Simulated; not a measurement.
Input:

EuZnSi:
```
EuZnSi
1.0
    4.20548     0.00000     0.00000
   -2.10274     3.64205     0.00000
    0.00000     0.00000     8.62334
Zn Si Eu
2 2 2
Direct
  0.33333   0.66667   0.25000
  0.66667   0.33333   0.75000
  0.33333   0.66667   0.75000
  0.66667   0.33333   0.25000
  0.00000   0.00000   0.00000
  0.00000   0.00000   0.50000
```
The run is spin-polarised, in the one order tried: ferromagnetic.

This is the r²SCAN-relaxed structure.

### Question
All from r²SCAN in a plane-wave PAW code, unless another level is named. Estimate the Bader charges.

### Answer
Zn -0.27, Si -1.08, Eu +1.35 e.

Space group P6_3/mmc. The workflow started from an entry of the Crystallography Open Database (COD). Whether it is the stable phase at ambient conditions was not checked. The cell was relaxed with r²SCAN under the symmetry of its start; its stability against distortions is not shown here. Magnetic state: ferromagnetic, the only order run, not a proven ground state. Caveat: open 4f shells can settle in a state that is not the lowest. Other orbital occupations within this spin state were not tried. No Hubbard U is applied. Scalar-relativistic: spin–orbit coupling is off unless named, which matters more the heavier the elements.

Potentials: the later of the program's two PAW sets.
